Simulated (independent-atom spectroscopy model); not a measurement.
Model calculation of the angle-resolved photoelectron peak ratio of a uniform film on a substrate, with effective attenuation lengths from TPP-2M inelastic mean free paths (nominal band gaps) corrected for elastic scattering by the single-scattering albedo, Dirac-Hartree-Slater cross sections, magic-angle geometry in the dipole approximation. Angles are from the surface normal. Film Rh (10.93 g/cm³) on Si (2.33 g/cm³), photon energy 1486.7 eV, peaks Rh 3d5/2 (film) and Si 2s (substrate).

Attenuation lengths: 1.30 nm for the film peak in the film, 1.44 nm for the substrate peak in the film and 2.75 nm in the substrate.

Question: The model is R = R∞·[1 − exp(−d/(L_f cos θ))]/exp(−d/(L_s cos θ)), with L_f and L_s the lengths of the film and substrate peaks in the film, and R∞ = 5.197 the ratio of the two bulk signals. How thick is the film?

```tsv
emission angle (°)	film/substrate ratio
0	85.1
10	89.1
20	103
30	134
40	208
45	285
```

Answer: d = 4.1 nm. At normal emission 1 − exp(−d/L_f) = 0.957 and exp(−d/L_s) = 0.0584, which gives R ≈ 85.1.
